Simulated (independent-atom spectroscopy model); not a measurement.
Calculated for a thin film: kinematic factor at the mean atomic weight, Rutherford cross section in the laboratory frame with L'Ecuyer screening, area = atoms × cross section. Energy loss, isotope splitting and nuclear resonances are left out, resolution is ideal, and atoms about as light as the ion give no peak. Conditions: 2 MeV ⁴He ions, scattering angle 165°.

Q: Every element of the compound shows at least one peak. Which elements are present, and in what ratio?

```
energy (keV)  relative intensity
         732                14.8
        1438                20.8
        1638               100.0
```

In this model the signal per atom, relative to the largest, is 0.0493 for the peak at 732, 0.416 for the peak at 1438, 1.00 for the peak at 1638.

A: TiSe₂O₆. Assignments: 732 O, 1438 Ti, 1638 Se. Intensity over signal per atom gives O 14.8/0.0493 ≈ 300, Ti 20.8/0.416 ≈ 50, Se 100.0/1.00 ≈ 100, in the ratio 6 : 1 : 2.
